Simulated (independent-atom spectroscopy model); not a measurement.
**Angle-resolved photoemission from 1.6 nm B₄C on GaN**

Simulated: angle-resolved photoelectron peak ratio of a uniform film on a substrate, with effective attenuation lengths from TPP-2M inelastic mean free paths (nominal band gaps) corrected for elastic scattering by the single-scattering albedo, Dirac-Hartree-Slater cross sections, magic-angle geometry in the dipole approximation. Angles are from the surface normal. Film B₄C (2.36 g/cm³) on GaN (6.15 g/cm³), photon energy 5414.7 eV, peaks B 1s (film) and Ga 2s (substrate).

Attenuation lengths: 9.58 nm for the film peak in the film, 7.81 nm for the substrate peak in the film and 5.36 nm in the substrate.

The ratio is R = R∞·[1 − exp(−d/(L_f cos θ))]/exp(−d/(L_s cos θ)), with L_f and L_s the first two lengths and R∞ = 0.06962 the ratio of the bulk signals, which holds the third.

```csv
emission angle (°),film/substrate ratio
0,0.0131
10,0.0134
20,0.0141
30,0.0155
40,0.0178
45,0.0196
50,0.0219
55,0.0251
```
